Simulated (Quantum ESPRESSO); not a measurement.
Field gradients of Rb2GeF6 from PBE PAW (JTH datasets; density from pw.x of a modified build of Quantum ESPRESSO, gradients reconstructed from it by a script). The input of pw.x:

```
&CONTROL
  calculation = 'scf'
  prefix = 'x'
  pseudo_dir = './pseudo'
  outdir = './out'
  tprnfor = .true.
/
&SYSTEM
  ibrav = 0
  nat = 9
  ntyp = 3
  ecutwfc = 45
  ecutrho = 180
  occupations = 'fixed'
  nbnd = 41
/
&ELECTRONS
  conv_thr = 1e-11
/
ATOMIC_SPECIES
Rb 85.468 Rb.GGA_PBE-JTH.UPF
Ge 72.630 Ge.GGA_PBE-JTH.UPF
F 18.998 F.GGA_PBE-JTH.UPF
CELL_PARAMETERS angstrom
    5.818560098102     0.000000000000     0.000000000000
   -2.909280049051     5.039020858402     0.000000000000
    0.000000000000     0.000000000000     4.749750000000
ATOMIC_POSITIONS crystal
Rb     0.333333000000     0.666667000000     0.698470000000
Rb     0.666666333333     0.333333666667     0.301530000000
Ge    -0.000000333333     0.000000333333     0.000000000000
F      0.850999666667     0.149000333333     0.785700000000
F      0.148999666667     0.851000333333     0.214300000000
F      0.850999666667     0.702000333333     0.785700000000
F      0.148999666667     0.298000333333     0.214300000000
F      0.297999666667     0.149000333333     0.785700000000
F      0.701999666667     0.851000333333     0.214300000000
K_POINTS automatic
5 5 5 0 0 0
```
Geometry: a computed entry of the Materials Project; it was not checked against measured cells. It is Rb2GeF6 in P-3m1; whether this form has been observed was not checked. Stability against distortions was not tested. Forces on the atoms reach 0.30 eV/Å at this level.

Vzz is the sum of three terms, each taken along its main axis: the smooth valence density, the ions (nucleus and frozen core) with the augmentation charges of all other spheres, and the all-electron minus smooth density in the atom's own sphere. The split hangs on the datasets.  Cores are frozen. Against all-electron runs on small test molecules, this scheme's |Vzz| missed by −6 to +4 % (−29 % in KF) on F. Rb, Ge had no test against all-electron runs.

| site | smooth valence density | ions and other spheres | own sphere | Vzz (a.u.) |
|---|---|---|---|---|
| Rb (atoms 1, 2) | 0.047 | -0.044 | ___ | ___ |
| Ge (atom 3) | 0.053 | -0.049 | ___ | ___ |
| F (atoms 4, 5, 6, 7, 8, 9) | -0.066 | 0.317 | ___ | ___ |

### Question
Fill in the missing entries.

### Answer

- Rb (atoms 1, 2), own sphere: 0.122
- Rb (atoms 1, 2), Vzz (a.u.): 0.126
- Ge (atom 3), own sphere: 0.101
- Ge (atom 3), Vzz (a.u.): 0.104
- F (atoms 4, 5, 6, 7, 8, 9), own sphere: 1.173
- F (atoms 4, 5, 6, 7, 8, 9), Vzz (a.u.): 1.423
